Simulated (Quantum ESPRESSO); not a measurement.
# Quadrupole interaction in PbIF (changed cell)

```
PbFI
1.0
    4.19349     0.00000     0.00000
    0.00000     4.19349     0.00000
    0.00000     0.00000     9.64889
Pb I F
2 2 2
Direct
  0.00000   0.50000   0.84503
  0.50000   0.00000   0.15497
  0.50000   0.00000   0.67569
  0.00000   0.50000   0.32431
  0.00000   0.00000   0.00000
  0.50000   0.50000   0.00000
```
The cell was made here from a computed Materials Project entry: strained by +2 % along the unique axis and by -1 % across it, atoms relaxed (PBE without dispersion, pw.x of a modified build of Quantum ESPRESSO, symmetry kept). The parent is PbIF in P4/nmm; whether this form has been observed was not checked. Stability against distortions was not tested. The layers lie 3.4 Å apart; this gap hangs on dispersion, and neither it nor the stacking was checked against the measured crystal.

Principal values are ordered |Vxx| ≤ |Vyy| ≤ |Vzz|, η = (Vxx − Vyy)/Vzz, and C_Q = eQVzz/h is given by its size. Cores are frozen. Against all-electron runs on small test molecules, this scheme's |Vzz| missed by −6 to +4 % (−29 % in KF) on F. Pb, I had no test against all-electron runs. Spin–orbit coupling is left out, a limit on Pb, I.

Quadrupole moments taken as inputs (sizes, barn, from the tables of PySCF and pymatgen): ¹²⁷I 0.696.

Task: What do the calculations give at each independent site (field gradients by a PBE PAW density (pw.x of Quantum ESPRESSO, JTH datasets) with the all-electron reconstruction of Petrilli and co-workers, 22.5 Ha, k-mesh 5×5×3 through Γ)?

Result: 
```csv
site,site symmetry,Vzz (a.u.),η_Q,∣C_Q∣ (MHz)
"Pb (atoms 1, 2)",4mm,0.858,0.00,–
"I (atoms 3, 4)",4mm,-0.856,0.00,140 (¹²⁷I)
"F (atoms 5, 6)",-4m2,0.044,0.00,–
```
